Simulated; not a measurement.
A starting guess for GePd:

```yaml
crystal:
  lattice:
    - [-1.67458, 1.67458, 5.66929]
    - [1.67458, -1.67458, 5.66929]
    - [1.67458, 1.67458, -5.66929]
  atoms:
    - { symbol: Pd, position: [0.50000, 0.50000, 0.00000] }
    - { symbol: Pd, position: [0.25000, 0.75000, 0.50000] }
    - { symbol: Ge, position: [0.91600, 0.91600, 0.00000] }
    - { symbol: Ge, position: [0.66600, 0.16600, 0.50000] }
```

**Question.** What pressure and largest force component does plane-wave PAW PBE find here?

**Answer.** 10.1 GPa and 0.16 eV/Å.

**Question.** Cell and atoms are relaxed under the start's symmetry. What changes?

**Answer.** The volume grows by 7.9 % and the energy changes by -57 meV/atom; space group I4_1md. Structure at the end of this first relaxation, on a coarse k-mesh:
```yaml
crystal:
  lattice:
    - [-1.58615, 1.58615, 6.81658]
    - [1.58615, -1.58615, 6.81658]
    - [1.58615, 1.58615, -6.81658]
  atoms:
    - { symbol: Pd, position: [0.50665, 0.50665, 0.00000] }
    - { symbol: Pd, position: [0.25665, 0.75665, 0.50000] }
    - { symbol: Ge, position: [0.90935, 0.90935, 0.00000] }
    - { symbol: Ge, position: [0.65935, 0.15935, 0.50000] }
```

The cell is a constructed one: a structure type filled with these elements; neither database checked (COD, Materials Project) lists it. COD files the formula under space group No. 62, so this cell is another polymorph or a model. Whether it is the stable phase at ambient conditions was not checked. The PBE relaxation kept the symmetry of its start; whether a distortion lowers the energy is not shown. The run is not spin-polarised.

Potentials: the later of the program's two PAW sets.
